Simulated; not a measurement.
Clean, relaxed (001) surface of Ti2O, space group P-3m1 (No. 164) (top face towards +c; atoms held fixed, by place in the list: 1, 2, 3):

```xyz
6
Lattice="2.9790 0.0000 0.0000 -1.4895 2.5799 0.0000 0.0000 0.0000 24.3634" Properties=species:S:1:pos:R:3 pbc="T T T"
Ti    0.0000    1.7199    8.5000
O     0.0000    0.0000    9.7790
Ti    1.4895    0.8600   11.0581
Ti    0.0000    1.7199   13.3311
O     0.0000    0.0000   14.5635
Ti    1.4895    0.8600   15.8287
```

Method: DFT PBE, scalar-relativistic, plane waves, PAW. Settings: cutoff 420 eV, Γ-centred mesh 12×12×1 on the computed 6-atom cell, Gaussian smearing of 0.10 eV; no spin polarisation. A dipole correction removes the field between periodic images along c.

H (atom) is adsorbed on the top face, one adsorbate per 7.7 Å², and relaxed from 3 starting sites (fractions of a and b). The adsorption energy is E(slab + adsorbate) − E(slab) − E(free adsorbate, spin-polarised where open-shell). Heights count from the highest slab atom after relaxation. Δφ is the top face's. Δp counts per cell along +c. Bonded neighbours lie within 1.25 times the sum of covalent radii (1.35 for H) and, on that scale, within 12 % of the closest. With the adsorbate the cell is lengthened along c to keep the vacuum.

| start | ends at | E_ads (eV) | height (Å) | shortest contact | Δφ (eV) | Δp (e·Å) |
| --- | --- | --- | --- | --- | --- | --- |
| top (Ti) at (0.67, 0.33) | (0.67, 0.33), 1 bonded neighbour (Ti) | -1.93 | 1.71 | H–Ti 1.71 Å | +2.05 | -0.089 |
| hollow (Ti-Ti-Ti) at (0.33, 0.67) | (0.33, 0.67), 3 bonded neighbours (Ti) | -3.66 | 0.91 | H–Ti 1.95 Å | -0.43 | +0.018 |
| bridge (Ti-Ti) at (0.17, 0.83) | (0.33, 0.67), 3 bonded neighbours (Ti) | -3.66 | 0.91 | H–Ti 1.95 Å | -0.43 | +0.018 |


Each end is the local minimum or symmetric point that its start leads to. The slab is only 7.4 Å thick, so the energies aren't converged with thickness.

Spin polarisation was left out, and a magnetic state may lie lower.

Wall-clock times, where recorded: PBE single point, 23 s on one thread; PBE relaxation (4 runs, 6 to 7 atoms), 31 s to 3 min each on 2 threads; PBE cell relaxation (3 atoms), 66 s on one thread. They ran on various AMD EPYC, Arm Neoverse and Intel Xeon processors (where recorded). Launch command of the longest: `dft run input.yaml --threads 2 --pin off --max-ram 5120MiB --backend cpu --events-out ev --progress --plain --runs-dir out`. This isn't a like-for-like benchmark. Some hosts were shared, and the program was a development build.
